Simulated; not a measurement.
Consider the following.

MgSe:
```
CELL_PARAMETERS angstrom
      4.22035     0.00000     0.00000
     -2.11017     3.65493     0.00000
      0.00000     0.00000     6.78263
ATOMIC_POSITIONS crystal
  Mg 0.66667 0.33333 0.49758
  Mg 0.33333 0.66667 0.99758
  Se 0.66667 0.33333 0.87742
  Se 0.33333 0.66667 0.37742
```

This is the PBEsol-relaxed structure.

Task: All from the unnamed program at the PBEsol level (PAW), unless another level is named. Estimate the formation energy from the elements (no fitted shifts).

Result: -1.22 eV/atom.

Task: And the band gap?

Result: 2.52 eV (direct).

Task: Next, the gap with spin–orbit coupling?

Result: 2.42 eV.

Task: Give the HSE06 gap on the PBEsol cell.

Result: 3.64 eV.

Task: Predict the hole effective mass.

Result: 0.18, 3.0, 3.0 mₑ (principal values).

Task: And the weight of the valence-edge state by species (Voronoi cells)?

Result: Se 86 %, Mg 14 %.

Space group P6_3mc (wurtzite). The first step of the workflow began from a Materials Project structure, measured or hypothetical; the Crystallography Open Database copy checked does not list it. COD files the formula under space group No. 225, so this cell is another polymorph or a model. Its standing as an ambient phase is unchecked. Symmetry was held in the PBEsol relaxation; its stability against distortions is not shown here. The references are the lowest solids computed at this level, not always the standard phases. Scalar-relativistic: spin–orbit coupling is off unless named, which matters more the heavier the elements.

Potentials: the later of the program's two PAW sets.
